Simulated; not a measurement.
Question: Each is relaxed and computed with plane-wave PAW r²SCAN. Which is the only metal?
A. LuTiGe, P4/nmm (Lu on 2c, Ti on 2a, Ge on 2c)
B. BaTiS3, P6_3cm (Pearson symbol hP30)
C. Lu2CCl2, R-3m (Lu on 6c, C on 3b, Cl on 6c)
D. TiO2, Pbca (Ti on 8c, O on 8c, O on 8c)

Answer: A, LuTiGe, P4/nmm (Lu on 2c, Ti on 2a, Ge on 2c). LuTiGe: metal; Lu2CCl2: gap 1.22 eV (indirect); BaTiS3: gap 0.41 eV (direct); TiO2: gap 2.74 eV (direct). Spin orders computed, not proven ground states: LuTiGe, P4/nmm (Lu on 2c, Ti on 2a, Ge on 2c) ferrimagnetic. Typed or built starts, not in the databases checked: BaTiS3, P6_3cm (Pearson symbol hP30). Standing as an ambient phase not checked: LuTiGe, P4/nmm (Lu on 2c, Ti on 2a, Ge on 2c); Lu2CCl2, R-3m (Lu on 6c, C on 3b, Cl on 6c). Began spin-polarised and lost the moments: BaTiS3, P6_3cm (Pearson symbol hP30). Weakly bound layers, chains or molecules computed without a dispersion correction, so cells and soft constants are ill determined: Lu2CCl2, R-3m (Lu on 6c, C on 3b, Cl on 6c). All cells were relaxed under the symmetry of their starts (and spin orders); stability against distortions was not tested throughout. Rows with no word on spin ran without spin polarisation. Spin–orbit coupling is left out wherever it is not named.

Potentials: the later of the program's two PAW sets.
